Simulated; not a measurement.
The relaxed structure here is a generated cell of Hf: the first start was made by placing Hf on the sites of the omega structure type, and the end keeps that structure. Omega-Hf is known as a high-pressure phase; the form stable at ambient conditions is hcp (space group No. 194).

The end point of a relaxation of Hf. Space group P6/mmm (No. 191). Calculation: r2SCAN (plane waves to 500 eV, PAW, scalar-relativistic).

```cif
data_Hf3
_chemical_formula_sum 'Hf3'
_space_group_name_H-M_alt 'P 1'
_space_group_IT_number 1
_cell_length_a 4.97350
_cell_length_b 4.97350
_cell_length_c 3.08955
_cell_angle_alpha 90.000
_cell_angle_beta 90.000
_cell_angle_gamma 120.000
loop_
_space_group_symop_operation_xyz
  'x, y, z'
loop_
_atom_site_label
_atom_site_type_symbol
_atom_site_fract_x
_atom_site_fract_y
_atom_site_fract_z
_atom_site_occupancy
Hf1 Hf 0.00000 0.00000 0.00000 1
Hf2 Hf 0.33333 0.66667 0.50000 1
Hf3 Hf 0.66667 0.33333 0.50000 1
```

```yaml
volume_per_atom: 22.06 Å³
density: 13.43 g/cm³
band_gap: no gap (metallic)
Density of states at the Fermi level: about 0.68 states/eV/atom (0.05 eV Fermi–Dirac broadening, 11×11×15 k-mesh)
shortest_distances: Hf–Hf 2.87 Å
k-mesh: 11×11×15
```

Band energies at high-symmetry points (eV from the Fermi level; labels of this space group; no spin-orbit coupling), from −5 eV up to 2.9 eV:

```json
[
 {"point": "Γ", "energies": "-2.58 -0.80 -0.80 -0.72 -0.72 -0.54 1.30 2.34 2.34"},
 {"point": "M", "energies": "-4.89 -4.77 -3.67 -0.47 -0.34 -0.33 0.24 0.88 1.00 1.76"},
 {"point": "K", "energies": "-4.63 -4.32 -4.32 -0.25 -0.25 -0.15 0.40 0.45 0.45 2.56 2.56 2.60"},
 {"point": "A", "energies": "-3.42 -2.62 -2.62 -2.40 -2.04 -2.04 1.46 1.46 2.18 2.18"},
 {"point": "L", "energies": "-3.30 -3.08 -2.13 -1.48 -0.89 -0.85 0.47 0.73 1.23 1.79"},
 {"point": "H", "energies": "-3.54 -2.12 -2.12 -1.37 -1.37 -1.20 0.83 0.83 1.30 1.30"}
]
```

No spin polarisation in the result.

The run could not lose the symmetry of its start, so the end can be a saddle point.

All atoms sit on sites fixed by symmetry, so only the cell could relax.
